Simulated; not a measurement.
Property card for TaC

TaC:
```
CELL_PARAMETERS angstrom
      3.02219     0.00000     0.00000
     -1.51109     2.61729     0.00000
      0.00000     0.00000     2.85974
ATOMIC_POSITIONS crystal
  Ta 0.00000 0.00000 0.00000
  C  0.33333 0.66667 0.50000
```

Space group P-6m2 (No. 187); conventional cell a = b = 3.022 Å, c = 2.860 Å, α = β = 90.00°, γ = 120.00°.

Method: plane-wave PAW PBEsol. Geometry: relaxed at this level of theory. Other levels are named where they apply.

Cell and energy:

* **Volume per atom**: 11.31 Å³
* **Density**: 14.16 g/cm³
* **Formation energy from the elements (no fitted shifts)**: -0.25 eV/atom

Electronic structure:

Electronic character: metallic (no gap)
Density of states at the Fermi level: 0.79 states/eV per atom (mean over ±0.08 eV)
Gap with spin–orbit coupling: none (metallic)

Mechanics:

- Bulk modulus (Birch–Murnaghan fit) = 3070 kbar
- Pressure derivative B′ = 4.1
- Elastic constants (relaxed ions, GPa) = C11 = 539, C12 = 186, C13 = 144, C33 = 786, C44 = 87.3
- Mechanical stability = stable (all eigenvalues of C positive)
- Hill bulk and shear moduli = 310 and 147 GPa
- Young's modulus = 382 GPa
- Poisson's ratio = 0.29
- Debye temperature from the elastic constants = 478 K

Phonons:

Highest zone-centre frequency: 519 cm^-1
Zone-centre stability: no imaginary mode at Γ

The start of the workflow was typed in or built on a structure type; the Crystallography Open Database copy checked does not list it. It is not the phase usual at ambient conditions (space group No. 225). The cell was relaxed with PBEsol under the symmetry of its start. No spin polarisation was allowed. As this level gives no gap, shear constants depend on the k-mesh and smearing (Fermi–Dirac, 0.1 eV here). As this level gives no gap, phonon frequencies hold no LO–TO term and depend on the k-mesh and smearing (Fermi–Dirac, 0.1 eV here). On the denser mesh and wider smearing of the elastic run this cell carries a stress of 0.3 GPa. The references are the lowest solids computed at this level, not always the standard phases. Scalar-relativistic: spin–orbit coupling is off unless named, which matters more the heavier the elements.

Potentials: the earlier of the program's two PAW sets. The files were generated under PBE; for other functionals the program regenerates the frozen cores, and for LDA and PBEsol the local potential too.
